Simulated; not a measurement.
HfB2:
```
HfB2
1.0
    3.10309     0.00000     0.00000
   -1.55155     2.68736     0.00000
    0.00000     0.00000     3.42204
Hf B
1 2
Direct
  0.00000   0.00000   0.00000
  0.33333   0.66667   0.50000
  0.66667   0.33333   0.50000
```

Relaxed with LDA (plane waves, PAW). Indices refer to the conventional cell of P6/mmm, a = 3.103 Å, b = 3.103 Å, c = 3.422 Å, α = 90.00°, β = 90.00°, γ = 120.00°.

Problem. Simulate the powder diffraction pattern (Cu Kα1, λ = 1.54056 Å; lines above 1 %) up to 2θ = 90°.

Solution. Simulated powder pattern, Cu Kα1, λ = 1.54056 Å (kinematic, ideal powder, no thermal factors, no anomalous dispersion; the 30 strongest lines at most, above 1 %, up to 2θ = 90°):

```csv
2θ (°),d (Å),I/Imax (%),hkl
26.02,3.422,44,(0001)
33.31,2.687,82,(1 0 -1 0)
42.75,2.114,100,(1 0 -1 1)
53.51,1.711,9.3,(0002)
59.53,1.552,20,(1 1 -2 0)
64.51,1.443,26,(1 0 -1 2)
66.06,1.413,23,(1 1 -2 1)
69.96,1.344,10,(2 0 -2 0)
76.03,1.251,19,(2 0 -2 1)
84.16,1.149,16,(1 1 -2 2)
84.95,1.141,1.9,(0003)
```

The LDA relaxation kept the symmetry of its start; of distortions, only those at the zone centre were tested. No spin polarisation was allowed. Scalar-relativistic: spin–orbit coupling is off unless named, which matters more the heavier the elements.

Potentials: the later of the program's two PAW sets.
